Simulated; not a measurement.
TaNO in space group P2_1/c (No. 14; Ta on 4e, N on 4e, O on 4e) at seven volumes, r²SCAN (plane waves, PAW), shape and atoms relaxed at each. One row is withheld.

| V (Å³/atom) | P (GPa) | gap on the k-mesh (eV) |
|---|---|---|
| 9.705 | 31.28 | 2.27 |
| 10.025 | 20.17 | 2.27 |
| 10.345 | 9.44 | 2.32 |
| 10.665 | 0.00 | 2.34 |
| 10.985 | -7.97 | 2.36 |
| 11.305 | -14.33 | 2.39 |
| 11.625 | ? | ? |

Q: Fit the shown pressures and predict the withheld one.

A: P = (3/2)B₀(x^(7/2) − x^(5/2))[1 + (3/4)(B′ − 4)(x − 1)] with x = (V₀/V)^(2/3). Least squares on the six rows gives V₀ = 10.676 Å³/atom, B₀ = 282 GPa, B′ = 3.39. At V = 11.625, x = 0.9448 and P = -20.77 GPa. The run itself gave -18.51 GPa.

Q: Do the same for the gap.

A: A parabola in y = ln(V/V₀) gives E_g = 2.34 + (0.9)y + (1)y² eV; at y = 0.0852 that is 2.42 eV. The run gave 2.47 eV, so this parabola falls short outside the fitted range. That alone does not show whether the band edges move to other bands or points.

The first step of the workflow began from a Materials Project structure, measured or hypothetical; the Crystallography Open Database files this formula in space group No. 14, but the cells were not matched. Whether it is the stable phase at ambient conditions was not checked. The r²SCAN relaxation kept the symmetry of its start; its stability against distortions is not shown here. The run is not spin-polarised. Scalar-relativistic: spin–orbit coupling is off unless named, which matters more the heavier the elements.

Potentials: the later of the program's two PAW sets.
